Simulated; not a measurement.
## MgPd₂: settings compared

The command:

```bash
dft run input.yaml --threads 1 --pin off --max-ram 2560MiB --backend cpu --events-out ev --progress --plain --runs-dir out
```

The input file (plane waves):

```yaml
crystal:
  lattice:
    - [5.33624441, 0.0, 0.0]
    - [0.0, 5.33624441, 0.0]
    - [0.0, 0.0, 3.5332824]
  atoms:
    - { symbol: Mg, position: [0.0, 0.0, 0.0] }
    - { symbol: Mg, position: [0.5, 0.5, 0.5] }
    - { symbol: Pd, position: [0.3051, 0.3051, 0.0] }
    - { symbol: Pd, position: [0.1949, 0.8051, 0.5] }
    - { symbol: Pd, position: [0.6949, 0.6949, 0.0] }
    - { symbol: Pd, position: [0.8051, 0.1949, 0.5] }
  symmetry: { tolerance: 0.0003 }
kpoints:
  mp_grid: { grid: [4, 4, 5], shift: [0, 0, 0] }
magnetization:
  spin_polarized: false
scf:
  occupations: { method: fermi_dirac }
hamiltonian:
  pseudopotentials: { kind: paw }
  xc: r2scan
basis:
  ecutwfc: 500
output:
  forces: true
  stress: true
  eigenvalues: true
  write_density: true
  write_potential: true
  elf: true
  volumetric_format: npy
```

Origin of the cell: a known structure type with other elements, at an estimated volume, so it need not be a known compound.

The smearing width isn't typed, so it takes its default of 0.1 eV.

Output of this run (shortened):

```
Pseudopotentials: kind: paw
Pseudopotential: Mg, paw, valence charge 10, recommended cutoff 500 eV (meta_gga), Mg.paw
Pseudopotential: Pd, paw, valence charge 18, recommended cutoff 500 eV (meta_gga), Pd.paw
Functional definition: r2SCAN
  exchange = r2scan_x(k0 = k0, k1 = k1, a1 = a1)
  correlation = r2scan_c
Crystal: 6 atoms, lattice volume = 100.612 Å³
Basis set: ecut = 500 eV, 2601 PW (Γ), exchange–correlation on 160×160×108 points (64 copies of the dense FFT grid, shifted against one another)
Bands: 56, of which v1, the nominal top of the filled ones, is band 46 counted from 1 (45 counted from 0)
Symmetry: 16 space group operations
Space group: P42/mnm (ITA 136), of the structure as read, at distance tolerance 1.4e-3 Å
[… 7 lines left out …]
Initial density: superposition of atomic densities (neutral atoms: chi_scale 0, normalization atom), corrected by the library's trained network
Functional: x = r2scan, c = r2scan; τ floored in thin density (d = 2e-4 eV/Å³)
SCF iter   1: F=—  HF=-31792.764981 eV  Δρ=1.62e-2  dr2=2.42e-1  dr2_τ=4.81e-2  defer=27
SCF iter   2: F=—  HF=-31792.803004 eV  Δρ=7.36e-3  dr2=3.28e-2  dr2_τ=3.89e-3  defer=51
SCF iter   3: F=—  HF=-31792.801439 eV  Δρ=2.80e-3  dr2=8.95e-3  dr2_τ=3.78e-4  defer=51
SCF iter   4: F=—  HF=-31792.800281 eV  Δρ=8.16e-4  dr2=4.52e-4  dr2_τ=4.98e-5  defer=51
SCF iter   5: F=—  HF=-31792.800454 eV  Δρ=2.11e-4  dr2=4.21e-5  dr2_τ=1.84e-6  defer=51
SCF iter   6: F=—  HF=-31792.800477 eV  Δρ=6.24e-5  dr2=4.48e-6  dr2_τ=1.84e-7  defer=51
SCF iter   7: F=—  HF=-31792.800481 eV  Δρ=1.71e-5  dr2=3.69e-7  dr2_τ=1.81e-8  defer=51
SCF iter   8: F=-31792.800481 eV  HF=-31792.800481 eV  Δρ=6.56e-6  dr2=6.99e-8  dr2_τ=1.10e-9
SCF 1 converged in 8 iterations: F = -31792.800481 eV  dr2 = 6.99e-8
SCF converged after 8 iterations
Free energy (F): -31792.800481 eV
Harris-Foulkes:  -31792.800481 eV  (|F-HF|=2.05e-8)
Internal energy: -31792.757768 eV  (E = F + TS)
E sigma→0 (E₀):  -31792.779125 eV
Entropy (-TS):   -0.042713 eV (-7.119 meV/atom)
Fermi energy:    13.477991 eV
--- Per-component energies (eV) ---
  E_band       = -1619.870917
  E_kinetic    = 2237.297268
  E_local      = -12086.122552  (includes V_loc(G=0)·N_el)
  E_nonlocal   = 1070.221525
  E_hartree    = 4791.557750
  E_xc         = -698.505531
  E_vxc        = -1015.492251  (∫ρ·V_xc dr)
  E_paw        = -15686.147418  (= ΣΔE_a)
  E_vpaw       = -1484.582235  (= ΣTr[D̂ρ^β])
  E_aug_tail   = 0.000449  (compensation charges beyond the density's cutoff)
  E_vtau       = 75.678212  (kinetic-family band-sum trace: ∫τ·v_τ [+ j·A + Jᵃ·Aᵃ] dr)
  E_ewald      = -11419.198497
  E_core_change = -1.860763  (= ΣΔE_core)
  E_smearing   = -0.042713  (= −TS)
  Σ components = -31792.800481   (vs F -31792.800481, Δ=0.00e0)
--- Forces (eV/Å), atoms counted from 1 ---
  atom   1  Mg     0.000000    -0.000000     0.000000
  atom   2  Mg    -0.000000    -0.000000    -0.000000
  atom   3  Pd    -0.509318    -0.509318     0.000000
  atom   4  Pd     0.509318    -0.509318    -0.000000
  atom   5  Pd     0.509318     0.509318    -0.000000
  atom   6  Pd    -0.509318     0.509318     0.000000
  max |Σ_I F_I| component: 1.11e-16 eV/Å
--- Stress (GPa, compression-positive) ---
       14.246594       0.000000      -0.000000
        0.000000      14.246594      -0.000000
       -0.000000      -0.000000      20.331384
  P = ⅓ Tr σ = 16.2749 GPa (162.749 kbar)
```

The same input was run again with these changes:

1. `hamiltonian.hubbard` default → { sites: [{ species: Pd, l: d, u_eff: 2.0 }], double_counting: fll }
2. `hamiltonian.xc` r2scan → lda; `basis.ecutwfc` 500 → "700 eV"; `hamiltonian.hubbard` default → { sites: [{ species: Pd, l: d, u_eff: 8.0 }], double_counting: fll }
3. `scf.eigensolver.kind` default → davidson
4. `scf.occupations` { method: fermi_dirac } → { method: fermi_dirac, width: 2.0 }; `scf.max_iter` default → 60

```json
{"run": "base", "end": "converged", "SCF iterations": "8", "P (GPa)": "16.27", "max force component (eV/Å)": "0.509", "moment (μB)": "–", "ΔE(σ→0) (meV/atom)": "0"}
{"run": "1", "end": "converged", "SCF iterations": "10", "P (GPa)": "15.93", "max force component (eV/Å)": "0.476", "moment (μB)": "–", "ΔE(σ→0) (meV/atom)": "–"}
{"run": "2", "end": "converged", "SCF iterations": "8", "P (GPa)": "10.19", "max force component (eV/Å)": "0.354", "moment (μB)": "–", "ΔE(σ→0) (meV/atom)": "–"}
{"run": "3", "end": "converged", "SCF iterations": "9", "P (GPa)": "16.27", "max force component (eV/Å)": "0.509", "moment (μB)": "–", "ΔE(σ→0) (meV/atom)": "0.00"}
{"run": "4", "end": "converged", "SCF iterations": "9", "P (GPa)": "46.27", "max force component (eV/Å)": "0.652", "moment (μB)": "–", "ΔE(σ→0) (meV/atom)": "128.61"}
```

Energies are compared only where functional, datasets, charge and starting cell are the same.

Not properties of the system: run 4 (a smearing of electronvolts).

Caveats of the base run: the k mesh is coarse if the cell is a metal.

Run 4: wide smearing.

The base run took 8.6 s on 1 thread of Intel(R) Xeon(R) 6975P-C (Granite Rapids), with other jobs on the host, peak memory 0.69 GiB, from the program's own first density.
